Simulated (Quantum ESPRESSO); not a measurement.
**Band energies of BN monolayer**

```xyz
2
Lattice="2.5051 0.0000 0.0000 -1.2525 2.1695 0.0000 0.0000 0.0000 13.0000" Properties=species:S:1:pos:R:3 pbc="T T T"
B      0.0000     0.0000     0.0000
N      0.0000     1.4463     0.0000
```

PBEsol (pw.x of Quantum ESPRESSO, ONCV potentials, without SOC); path ΓMKΓ; energies in eV from the valence-band maximum.

| k (1/Å) | point | band 1 | band 2 | band 3 | band 4 | band 5 | band 6 | band 7 |
|---|---|---|---|---|---|---|---|---|
| 0.00 | Γ | -17.61 | -5.29 | -1.32 | -1.32 | 4.88 | 6.03 | 8.12 |
| 0.10 |  | -17.59 | -5.25 | -1.43 | -1.37 | 4.92 | 6.07 | 8.16 |
| 0.31 |  | -17.39 | -4.99 | -2.22 | -1.73 | 5.26 | 6.37 | 8.49 |
| 0.41 |  | -17.22 | -4.76 | -2.83 | -2.01 | 5.54 | 6.63 | 8.77 |
| 0.62 |  | -16.75 | -4.30 | -4.12 | -2.64 | 6.33 | 7.31 | 9.50 |
| 0.72 |  | -16.45 | -5.08 | -3.72 | -2.95 | 6.83 | 7.64 | 9.45 |
| 0.93 |  | -15.77 | -6.63 | -3.50 | -2.78 | 7.25 | 7.99 | 9.65 |
| 1.03 |  | -15.42 | -7.34 | -3.72 | -2.28 | 6.60 | 8.62 | 10.27 |
| 1.24 |  | -14.77 | -8.46 | -4.03 | -1.35 | 5.33 | 9.56 | 11.21 |
| 1.45 | M | -14.49 | -8.91 | -4.14 | -0.92 | 4.76 | 9.76 | 12.61 |
| 1.55 |  | -14.47 | -8.89 | -4.24 | -0.89 | 4.77 | 9.90 | 12.64 |
| 1.76 |  | -14.35 | -8.73 | -4.96 | -0.70 | 4.80 | 10.91 | 12.91 |
| 1.87 |  | -14.24 | -8.60 | -5.48 | -0.55 | 4.81 | 11.62 | 13.16 |
| 2.08 |  | -14.02 | -8.23 | -6.56 | -0.20 | 4.75 | 12.62 | 12.85 |
| 2.18 |  | -13.93 | -8.05 | -6.98 | -0.06 | 4.69 | 12.41 | 13.22 |
| 2.28 | K | -13.90 | -7.96 | -7.15 | 0.00 | 4.65 | 12.34 | 13.38 |
| 2.38 |  | -13.94 | -8.01 | -7.02 | -0.06 | 4.70 | 12.39 | 13.16 |
| 2.48 |  | -14.06 | -8.02 | -6.74 | -0.26 | 4.87 | 12.47 | 12.51 |
| 2.68 |  | -14.54 | -7.69 | -5.98 | -1.02 | 5.59 | 10.81 | 11.93 |
| 2.87 |  | -15.22 | -6.91 | -5.10 | -2.00 | 6.65 | 9.19 | 10.56 |
| 2.97 |  | -15.57 | -6.39 | -4.63 | -2.51 | 7.21 | 8.47 | 9.94 |
| 3.17 |  | -16.25 | -5.19 | -3.68 | -3.44 | 7.20 | 7.78 | 9.39 |
| 3.27 |  | -16.56 | -4.55 | -3.86 | -3.22 | 6.67 | 7.55 | 9.61 |
| 3.46 |  | -17.06 | -4.54 | -3.25 | -2.37 | 5.81 | 6.87 | 9.04 |
| 3.56 |  | -17.26 | -4.81 | -2.65 | -2.01 | 5.48 | 6.57 | 8.71 |
| 3.76 |  | -17.52 | -5.17 | -1.69 | -1.50 | 5.04 | 6.17 | 8.27 |
| 3.96 | Γ | -17.61 | -5.29 | -1.32 | -1.32 | 4.88 | 6.03 | 8.12 |

The PBEsol gap is direct, 4.65 eV at K. The valence-band maximum lies 5.90 eV below the vacuum level.

Geometry relaxed with PBEsol.
